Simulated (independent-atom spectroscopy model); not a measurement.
X-ray fluorescence of FeH₈Cl₂O₄

Material: FeH₈Cl₂O₄, density 1.854 g/cm³ (from a DFT-relaxed cell). Calculated with the Sherman equation for a thick sample under monochromatic light: primary fluorescence only, ideal detector. Only a fixed set of main lines is modelled (Kα, Kβ; from Sc Lℓ, Lη, Lα, Lβ1-4,6,15, Lγ1-3; from Gd Mα and Mβ, which are rough), and Siegbahn partners within 80 eV are merged at their weighted mean. Lines under 1 keV or 0.3 % are left out.

Input settings:

```yaml
task: "xrf"
elements: ["Fe", "H", "Cl", "O"]
counts: [1, 8, 2, 4]
density: 1.854   # g/cm^3
photon_energy: 17.479   # keV
incidence_angle: 45   # deg
take_off_angle: 45   # deg
```

Conditions: 17.479 keV photons, incidence 45°, take-off 45° from the surface.

```csv
energy (keV),assignment,relative intensity,depth (μm)
2.622,"Cl Kα1,2",3.1,9.1
2.816,"Cl Kβ1,3",0.30,11
6.400,"Fe Kα1,2",100.0,34
7.058,"Fe Kβ1,3",16.9,42
```

The depth is the 1/e sampling depth of each line in this geometry.

No peak is listed for H, O: its lines are not excited, lie outside the range or fall under the cut.
